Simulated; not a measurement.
BaZrO3 (cubic perovskite), relaxed with r²SCAN (plane waves, PAW): a = b = c = 4.2051 Å, α = β = γ = 90.00°.

| Item | Result |
|---|---|
| gap (eV) | 3.73 |
| ΔH_f (eV/atom) | -3.57 |
| B₀ by P(V) fit (GPa) | 163 |

**Question.** The same phase is relaxed and computed with PBE in the same code. What are the cell and these values now?

**Answer.** a = b = c = 4.227 Å, α = β = γ = 90.00°.

- gap (eV) = 3.18
- ΔH_f (eV/atom) = -3.27
- B₀ by P(V) fit (GPa) = 149

All cells were relaxed under the symmetry of their starts (and spin orders); stability against distortions was not tested throughout. Rows with no word on spin ran without spin polarisation. Spin–orbit coupling is left out wherever it is not named.

Potentials: the later of the program's two PAW sets.

The program is a plane-wave DFT code.

Formation energies count from the lowest solids of the elements computed at the same level, not from gases.
